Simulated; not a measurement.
**Notes on La₂Co₂GeC**

```xyz
6
Lattice="-2.1202 3.0992 4.6067 4.2405 0.0000 0.0000 2.1202 3.0992 -4.6067" Properties=species:S:1:pos:R:3 pbc="T T T"
La    4.2405    3.0992   -2.8633
La    0.0000    3.0992    2.8633
Co    0.0000    1.8181    0.0000
Co    0.0000    4.3803    0.0000
Ge    2.1202    3.0992    0.0000
C     0.0000    0.0000    0.0000
```

Level: r2SCAN, no spin polarisation; 500 eV; 8×8×8 Γ-centred mesh; fermi-dirac occupations (width 0.1 eV); the program, fixed geometry.

- Stress: The pressure is -8.1 GPa (compression positive), so with the atoms held at these fractions the cell would first shrink. The principal stresses -10.7, -8.2, -5.4 GPa differ, so its shape would change too.
- Forces: The largest is on Co3 (and as large on other atoms): 0.78 eV/Å, components (0.00, -0.78, 0.00). It makes 0° with the line to a nearest neighbour, C6 at 1.82 Å, pointing towards it.
- Contacts: Co–C at 1.82 Å: least valence density 1.03 e/Å³ and ELF 0.40 there. Ge–Co at 2.48 Å: least valence density 0.38 e/Å³ and ELF 0.34 there. La–C at 2.75 Å: least valence density 0.24 e/Å³ and ELF 0.14 there. These are pseudo-fields; inside the PAW spheres they differ from the all-electron ones.
- At the Fermi level: It is a metal, with about 4.7 states/eV a cell as the mean within 0.25 eV of the Fermi level, mostly Co d (47 %) and La d (27 %).
- Formation energy: -0.37 eV an atom against the elements' usual phases (free molecules for gases, crystals otherwise, with no correction for O₂ or N₂), so it is bound against them; other compounds may still compete. Relaxing would lower it.

Origin: a known structure type with other elements, at an estimated volume, so it need not be a known compound. Caveats: no spin polarisation, so a magnetic state may lie lower; f levels without a U or exact exchange are poorly placed.

Timing: the run behind this (6 atoms in its input) took 3.2 min of wall time on one thread (processor not recorded). The program was a development build.
